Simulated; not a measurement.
Input file for the program:

Input:
```yaml
crystal:
  lattice:
    - [3.7902912316, 0.0, 0.0]
    - [0.0, 3.7902912316, 0.0]
    - [0.0, 0.0, 3.7852881966]
  atoms:
    - { symbol: Gd, position: [0.0, 0.0, 0.0], spin: 7.52 }
    - { symbol: In, position: [0.5, 0.5, 0.5], spin: -0.14 }
kpoints:
  mp_grid: { grid: [11, 11, 11] }
hamiltonian:
  xc: r2scan
  pseudopotentials: { kind: paw }
magnetization: { spin_polarized: true }
scf:
  occupations: { method: gaussian, width: 0.1 }
checkpoint: { read: metal.run }
output: { bader: true, populations: true }
```

Output (shortened):

```
Gd: projections on atomic orbitals take those of the free atom [Kr 4d10] 4f7 5s2 5p6 5d1 6s2, of charge +0.00 (hamiltonian.pseudopotentials.projection_atoms) …
Pseudopotential: Gd, paw, valence charge 18
Pseudopotential: In, paw, valence charge 13
Functional definition: r2SCAN
Crystal: 2 atoms, lattice volume = 54.381 Å³
Basis set: ecut = 500 eV, 1357 PW (Γ), exchange–correlation on 120×120×120 points (64 copies of the dense FFT grid, shifted against one another)
Bands: 28, of which v1, the nominal top of the filled ones, is band 16 counted from 1 (15 counted from 0)
Symmetry: 16 space group operations
Space group: P4/mmm (ITA 123), of the structure as read, at distance tolerance 3.8e-5 Å
k-points: 126 of 1331
Stability of the state it starts from, as read at its close in the collinear treatment (another_mixer)
Starting moments: Σ|m| = 7.66 μB on 2 of 2 sites; this step starts from the density that it was given
iter 1 solved again at ethr=1.89e-8 eV; its pass at ethr=3.10e-3 eV (dr2=5.86e-6 eV) is discarded
SCF iter   1: F=—  HF=-14959.186135 eV  |F-HF|=—  |Δ(HF+E_count)|=         —  Δρ=1.91e-7 (↑1.91e-7 ↓1.01e-7)  dr2=9.21e-12  dr2_τ=5.87e-13  dr2_m=6.80e-12  M=7.382 μB ∫|m|=7.602 μB  β_m=1.20  ethr=1.89e-8  ⟨swp⟩=4.0  Hψ=50276  notcnv=0
preconditioner: auto → Kerker (q_TF=auto, 2.484 Å⁻¹)
spin=Collinear: Kerker preconditioning applied to the charge; magnetization (m = ρ↑ − ρ↓) channel mixes plain (no charge-response kernel on spin).
SCF iter   2: F=-14959.186135 eV  HF=-14959.186135 eV  |F-HF|=1.82e-12  |Δ(HF+E_count)|=   2.58e-9  Δρ=1.60e-7 (↑1.60e-7 ↓1.05e-7)  dr2=3.47e-12  dr2_τ=8.13e-13  dr2_m=8.19e-12  M=7.382 μB ∫|m|=7.602 μB  ethr=1.00e-12  ⟨swp⟩=6.7  Hψ=26158  notcnv=0
SCF 1 converged in 2 iterations: F = -14959.186135 eV  dr2 = 3.47e-12
Stability not checked (another_mixer)
SCF converged after 2 iterations
Magnetization: 7.3817 μB (19.1909 up, 11.8091 down)
Absolute magnetization: 7.6026 μB (∫|ρ↑−ρ↓|, with the PAW one-centre terms)
Spin contamination: 0.0638 ħ² per cell (⟨S²⟩ above its minimum at these occupations)
Per-site moments (μB) at R_I (Å): [(7.257777121416025, 1.3534310122725421), (-0.08349652640764246, 1.3534310122725421)]
Free energy (F): -14959.186135 eV
Harris-Foulkes:  -14959.186135 eV  (|F-HF|=1.82e-12)
Internal energy: -14959.179976 eV  (E = F + TS)
E sigma→0 (E₀):  -14959.183055 eV
Entropy (-TS):   -0.006158 eV (-3.079 meV/atom)
Fermi energy:    12.689181 eV
--- Per-component energies (eV) ---
  E_band       = -42.389517
  E_kinetic    = 646.516057
  E_local      = -3049.630544  (includes V_loc(G=0)·N_el)
  E_nonlocal   = 650.334941
  E_hartree    = 1241.843442
  E_xc         = -427.843030
  E_vxc        = -391.740210  (∫ρ·V_xc dr)
  E_paw        = -10650.253873  (= ΣΔE_a)
  E_vpaw       = -404.548504  (= ΣTr[D̂ρ^β])
  E_aug_tail   = 0.000008  (compensation charges beyond the density's cutoff)
  E_vtau       = 22.991902  (kinetic-family band-sum trace: ∫τ·v_τ [+ j·A + Jᵃ·Aᵃ] dr)
  E_ewald      = -3371.451849
  E_core_change = 1.304871  (= ΣΔE_core)
  E_smearing   = -0.006158  (= −TS)
  E_closure    =  0.000000  (closes the sum)
  Σ components = -14959.186135   (vs F -14959.186135, Δ=0.00e0)
  [band-id]    e_kinetic+e_local+e_nonlocal+2·e_hartree+e_vxc+e_vpaw+e_augmentation_tail+e_vtau = -42.389466   (vs E_band -42.389517, Δ=5.12e-5)
--- Band table (eV; the first three rows and the last of 252) ---
  k-point 0 ↑: bands = ["-34.6810", "-11.3280", "-11.3280", "-11.3261", "-2.3033", "-2.3025", "-2.2155", "-2.2152", "-2.2152", "4.2373", "6.9037", "6.9037", "6.9041", "6.9059", "6.9059", "6.9064", "6.9414", "11.6754", "11.6783", "15.9604", "15.9604", …
  k-point 1 ↑: bands = ["-34.6800", "-11.3482", "-11.3266", "-11.3266", "-2.3012", "-2.2925", "-2.2169", "-2.2169", "-2.2150", "4.3531", "6.9017", "6.9029", "6.9050", "6.9050", "6.9085", "6.9085", "6.9413", "11.6222", "11.7096", "15.2021", "15.2021", …
  k-point 2 ↑: bands = ["-34.6774", "-11.4071", "-11.3226", "-11.3226", "-2.2979", "-2.2634", "-2.2213", "-2.2213", "-2.2136", "4.6926", "6.8902", "6.8997", "6.9073", "6.9073", "6.9166", "6.9166", "6.9409", "11.2742", "11.7965", "14.4440", "14.4440", …
  k-point 125 ↓: bands = ["-30.8756", "-8.8205", "-8.8202", "-8.8199", "-2.2629", "-2.2575", "-2.2572", "-2.1087", "-2.1082", "9.0875", "10.1381", "10.1385", "10.8671", "14.0392", "14.0415", "14.0416", "14.1062", "14.1101", "14.1104", "14.3681", "17.5307", …
--- Löwdin populations: 2 sites ---
  site symbol       q [e]    m [muB]
     0     Gd     17.5933     7.5238
     1     In     13.3682    -0.1441
  spilling = 0.001242 (of n_electrons = 31.000000)
--- Bader charges: 2 sites ---
  site symbol  charge [e]  shift [e]    m [muB]
     0     Gd      1.2161     0.0000     7.3978
     1     In     -1.2161     0.0000    -0.0161
  shift: an alarm, by how much a part of what the PAW files miss would move the charge. Where it is large, compare
  with a run on PAW files of another source; a small one proves nothing
  estimated error of the sums over rays = 1.6e-4 e
```

Cost: roughly 80 core-seconds on shared cores.

CsCl type, nominally cubic (Pm-3m); the cell computed here is slightly tetragonal (P4/mmm). The workflow started from an entry of the Crystallography Open Database (COD), which files this formula under 2 space groups. Whether it is the stable phase at ambient conditions was not checked. Symmetry was held in the r²SCAN relaxation; its stability against distortions is not shown here. Magnetic state: ferromagnetic, the only order run, not a proven ground state. The cell computed holds one magnetic atom, so no antiferromagnetic order was within reach. Caveat: open 4f shells can settle in a state that is not the lowest. Other orbital occupations within this spin state were not tried. No Hubbard U is applied. Point labels and valley counts follow the cell and symmetry of the run, lower than the named group. Spin–orbit coupling is left out wherever it is not named.

Potentials: the later of the program's two PAW sets.

The program is a plane-wave DFT code.
